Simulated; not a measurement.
How far is this ZnAu₂S₄ from the hull?

Method: DFT PBE, scalar-relativistic, plane waves, PAW. All cells share a 420 eV cutoff and Γ-centred k meshes spaced at most about 0.3 Å⁻¹ (about 0.25 or finer for metals, 2π included). No spin polarisation.

Energies over the elements count from the elements' standard structures at the same level, with no fitted energy shifts.

These are static total energies at zero pressure. No dispersion correction is applied, so the spacing and binding between layers, chains or molecules are poorly described (ZnAu2S4 I4/mmm). These runs have no spin–orbit coupling, which can matter for Au. The reference form of S is held partly by dispersion forces, which this level lacks.

The competitors are the elements and 7 reference phases of this chemical system (from databases or known types: Au2S, Zn3Au, Zn8Au5, ZnAu, ZnAu3, ZnS, ZnS2), relaxed at the same level; other known phases may be missing.

The candidate was reached from: perovskite family, Ruddlesden-Popper layers, n = 1.

```yaml
crystal:
  lattice:
    - [-2.34274, 2.34274, 7.45415]
    - [2.34274, -2.34274, 7.45415]
    - [2.34274, 2.34274, -7.45415]
  atoms:
    - { symbol: Zn, position: [0.00000, 0.00000, 0.00000] }
    - { symbol: S, position: [0.74360, 0.74360, 0.00000] }
    - { symbol: S, position: [0.00000, 0.50000, 0.50000] }
    - { symbol: S, position: [0.50000, 0.00000, 0.50000] }
    - { symbol: S, position: [0.25640, 0.25640, 0.00000] }
    - { symbol: Au, position: [0.40785, 0.40785, 0.00000] }
    - { symbol: Au, position: [0.59215, 0.59215, 0.00000] }
```

**Question.** Into what would it decompose?

**Answer.** Its formation energy is 0.397 eV/atom. The lowest competing mixture at this composition is this:

| phase | space group | source | share of atoms | ΔE_f (eV/atom) |
| --- | --- | --- | --- | --- |
| S | - | element | 0.2857 | -0.0011 |
| Au2S | Pn-3m (No. 224) | Materials Project | 0.4286 | -0.095 |
| ZnS | F-43m (No. 216) | COD | 0.2857 | -0.822 |

The lowest database cell of S (-0.0011) lies slightly below the reference, hence the non-zero entry.

The mixture lies at -0.276 eV/atom, and the candidate lies 0.67 eV/atom above it. The candidate matches no cell in the subsets of the Crystallography Open Database and the Materials Project at hand. The margin is far too high for a likely synthesis.
